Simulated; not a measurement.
hypothetical C (space group Im-3m)

```xyz
6
Lattice="-2.1810 2.1810 2.1810 2.1810 -2.1810 2.1810 2.1810 2.1810 -2.1810" Properties=species:S:1:pos:R:3 pbc="T T T"
C      1.0905     0.0000     2.1810
C      2.1810     1.0905     0.0000
C      0.0000     1.0905     2.1810
C      1.0905     2.1810     0.0000
C      2.1810     0.0000     1.0905
C      0.0000     2.1810     1.0905
```

The slice is a {211} plane (indices of the conventional cell) through the point (0.750, 0.250, 0.500) (fractional), spanned by u = [111] and v = [1 0 -1] in vectors of this cell: u (3.78 Å) and v (6.17 Å, at 90° to u). It covers one period; positions are fractions (u, v).

The numbers are results of PBEsol (plane waves to 420 eV, PAW, scalar-relativistic), not measurements. k mesh 11×11×11. Near the nuclei the fields are pseudised (PAW); where an atom keeps semicore shells as valence, they peak there. C was placed on the given prototype; in this space group it isn't among the measured cells at hand, so it is a hypothetical phase, unless it forms under other conditions; the measured ambient cells at hand have space group No. 194 or 225 or 227. C was relaxed with its symmetry unable to fall.

Question: What is the ELF at the midpoint of the shortest C–C line in this plane (1.54 Å)?

Answer: 0.9.

Question: What is the valence density on the shortest C–C line in this plane (1.54 Å), at its midpoint?

Answer: 1.61 e/Å³.

Question: Sketch the electrostatic potential energy of an electron, from the cell's mean on this plane as a map.

Answer: 
```
|xxxxxx003366777777665533220000xxxx|
|xxxx0000668899998877665544220000xx|
|0000004477999999998877665544110000|
|0000004477999999998877665544110000|
|xxxx0000668899998877665544220000xx|
|xxxxxx003366777777665533220000xxxx|
|xxxxxx000022334466664433220000xxxx|
|xxxxxx000000000022555544332200xxxx|
|xxxx000000xxxx000033666666440000xx|
|00000000xxxxxxxx002266777777440000|
|11110000xxxxxxxx002277888888775533|
|6655330000xxxx00004477999999888877|
|8877552200000000226688999999999988|
|8888664422000011447788999999999999|
|9988886655333344668899999999999999|
|9999888877666666778899999999999999|
|9999998888777777889999999999999999|
|9999998888777777889999999999999999|
|9999888877666666778899999999999999|
|9988886655333344668899999999999999|
|8888664422000011447788999999999999|
|8877552200000000226688999999999988|
|6655330000xxxx00004477999999888877|
|11110000xxxxxxxx002277888888775533|
|00000000xxxxxxxx002266777777440000|
|xxxx000000xxxx000033666666440000xx|
|xxxxxx000000000022555544332200xxxx|
|xxxxxx000022334466664433220000xxxx|
```
Scale: ten equal steps from 3.00 (start of '0') to 11.18 (end of '9'), in the order '0123456789'. Values: electrostatic potential energy of an electron, from the cell's mean, in eV. The map has 17 points along u (two characters each, u = 0 at the left) and 28 along v (v = 0 in the bottom row). Points within 0.6 Å of a nucleus are blanked (x), as the pseudised field means little there. Values under 3 eV are set to 3. The zero, the cell's mean, hangs on the PAW cores.
